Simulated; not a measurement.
Energy landscape near a HfZn structure

Level of theory: DFT PBEsol, scalar-relativistic, plane waves, PAW.

Settings: cutoff 420 eV, Γ-centred mesh 12×12×12 on the computed 2-atom cell, Gaussian smearing of 0.10 eV; no spin polarisation.

Reference cell:

```xyz
2
Lattice="3.2751 0.0000 0.0000 0.0000 3.2751 0.0000 0.0000 0.0000 3.2751" Properties=species:S:1:pos:R:3 pbc="T T T"
Hf    1.6376    1.6376    1.6376
Zn    0.0000    0.0000    0.0000
```

Each variant moves atoms of this cell by the vectors given, if any (Å), and then applies a symmetric strain (tensor components, Cartesian axes). The reference cell isn't relaxed at this level. Energies are per atom at zero smearing, counted from the lowest variant. Pressure is positive in compression.

1. strain (xx yy zz yz xz xy, %) 0.08 1.58 0.08 0.00 0.00 0.00
2. strain (xx yy zz yz xz xy, %) 1.04 -7.96 1.04 -0.32 3.61 -0.32; moves: Hf1 (0.003, 0.150, 0.003); Zn2 (-0.003, -0.150, -0.003)
3. strain (xx yy zz yz xz xy, %) 0.52 0.52 0.52 0.00 0.00 0.00
4. strain (xx yy zz yz xz xy, %) -3.40 -2.63 -3.11 0.04 1.79 2.00; moves: Hf1 (-0.018, 0.011, 0.022); Zn2 (0.018, -0.011, -0.022)
5. strain (xx yy zz yz xz xy, %) 1.08 1.08 1.08 0.00 0.00 0.00
6. strain (xx yy zz yz xz xy, %) 2.13 2.13 0.63 0.00 0.00 0.71; moves: Hf1 (-0.021, -0.021, 0.000); Zn2 (0.021, 0.021, 0.000)
7. strain (xx yy zz yz xz xy, %) -4.13 -4.13 -2.63 0.13 0.13 0.86

```tsv
result	ΔE (meV/atom)	P (GPa)	largest force (eV/Å)
A	165.5	10.29	1.63
B	0.0	-3.90	0.00
C	25.4	-7.12	0.22
D	1.0	-4.07	0.00
E	59.8	14.66	0.00
F	9.1	-5.69	0.00
G	57.7	11.88	0.45
```

**Question.** Which variant gave which result?

**Answer.** A is 2, B is 3, C is 6, D is 1, E is 7, F is 5, G is 4. The pressure falls as the cell grows: from the smallest volume to the largest the variants are 7, 4, 2, 3, 1, 5, 6.

Spin–orbit coupling is left out, which can shift energies with elements as heavy as these.

Cost: 7 timed runs behind this (PBEsol single point; inputs of 2 atoms) took 2.7 to 30 s of wall time each (median 12 s), on one thread (processor not recorded). Launch command: `dft run input.yaml --threads 1 --pin off --max-ram 1331MiB --backend cpu --events-out ev --progress --plain --runs-dir out`. The program was a development build.
